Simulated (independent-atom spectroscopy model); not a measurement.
Microprobe k-ratios of BaGe₂

Material: BaGe₂, density 5.635 g/cm³ (from a cell in the Crystallography Open Database). Simulated microprobe data: single-scattering Monte Carlo (8000 tracks, Dirac elastic cross sections, Joy-Luo stopping), k-ratios against notional pure-element standards, absorption on the way out, no fluorescence or Coster-Kronig feeding. H to Be give no line.

Beam 15 keV at normal incidence, take-off angle 40°.

| line | mass share (%) | k-ratio | k / mass fraction | escaping fraction | mean depth (nm) |
| --- | --- | --- | --- | --- | --- |
| Ba Lα | 48.6 | 0.453 | 0.93 | 0.93 | 270 |
| Ge Lα | 51.4 | 0.300 | 0.58 | 0.40 | 330 |

Run: 0.84 s of CPU time on 1 thread of Intel(R) Xeon(R) Processor @ 2.60GHz (shared host), peak memory 0.87 GiB. The time includes the standards where they had not yet been cached.
